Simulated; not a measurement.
**Relaxation of Rb2Pd**

All numbers below come from DFT PBE, scalar-relativistic, plane waves, PAW. Settings: 420 eV cutoff, 9×9×12 k-mesh, Gaussian smearing of 0.10 eV, no spin polarisation.

What was changed in Li2Pd: Li → Rb on all its sites, cell and atoms relaxed.

Input:

```yaml
crystal:
  lattice:
    - [5.537239829, 0.0, 0.0]
    - [-2.7686199145, 4.7953903588, 0.0]
    - [0.0, 0.0, 3.5261677038]
  atoms:
    - { symbol: Rb, position: [0.3333333333, 0.6666666667, 0.5] }
    - { symbol: Rb, position: [0.6666666667, 0.3333333333, 0.5] }
    - { symbol: Pd, position: [0.0, 0.0, 0.0] }
basis:
  ecutwfc: 420
kpoints:
  mp_grid: { grid: [9, 9, 12] }
hamiltonian:
  xc: pbe
scf:
  occupations: { method: gaussian, width: 0.1 }
output:
  forces: true
  stress: true
  eigenvalues: true
relax:
  adjacent_minimum: "off"
  f_tol: 0.01
  max_steps: 60
  cell: { stress_tol: 0.1 }
```

F is the free energy. Steps run on the plane waves of an earlier cell, but the last one, and at times one on the way, on a freshly chosen basis, so a repeated geometry can differ a little in energy.

Steps:

```
step F − F(1) (eV) largest force component (eV/Å) V (Å³/atom) P (GPa)
   1         0.0000                           0.000       31.210     2.62
   2        -0.0781                           0.000       33.405     1.29
   3        -0.1136                           0.000       35.919     0.25
   4        -0.1164                           0.000       36.686     0.01
   5        -0.1168                           0.000       36.630     0.06
   6        -0.1181                           0.000       36.630     0.08
```

Relaxed structure:

```xyz
3
Lattice="5.7762 0.0000 0.0000 -2.8881 5.0023 0.0000 0.0000 0.0000 3.8032" Properties=species:S:1:pos:R:3 pbc="T T T"
Rb    0.0000    3.3349    1.9016
Rb    2.8881    1.6674    1.9016
Pd    0.0000    0.0000    0.0000
```

The structure is hexagonal, space group P6/mmm (No. 191). Conventional cell: a = 5.776 Å, b = 5.776 Å, c = 3.803 Å, α = 90.00°, β = 90.00°, γ = 120.00°. Rb (site symmetry -6m2) has 5 Rb at 3.33 to 3.80 Å and 6 Pd at 3.84 Å as nearest neighbours. Around Pd (site symmetry 6/mmm) lie 2 Pd at 3.80 Å and 12 Rb at 3.84 Å.

The run converged. The run took roughly 70 core-seconds.